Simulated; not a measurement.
Task: The 9R stacking polytype of diamond (every C bonded to four others; space group R-3m, No. 166; C on 6c, C on 6c, C on 6c) is relaxed with r²SCAN (plane waves, PAW). What lattice parameters of the conventional cell result?

Result: a = 2.508 Å, c = 18.674 Å.

Task: Give the free coordinates with the occupied sites.

Result: In one choice of origin and axes:

```csv
atom,site,symmetry,x,y,z
C,6c,3m,0.0000,0.0000,0.2644
C,6c,3m,0.0000,0.0000,0.1806
C,6c,3m,0.0000,0.0000,0.0412
```

Task: Is it a metal or does it have a gap at this level?

Result: A gap of 4.72 eV, indirect.

The start of the workflow was typed in or built on a structure type; the Crystallography Open Database files this formula in space group No. 166, but the cells were not matched. It is not the phase usual at ambient conditions (space group No. 194, 227). Symmetry was held in the r²SCAN relaxation; its stability against distortions is not shown here.

Potentials: the later of the program's two PAW sets.
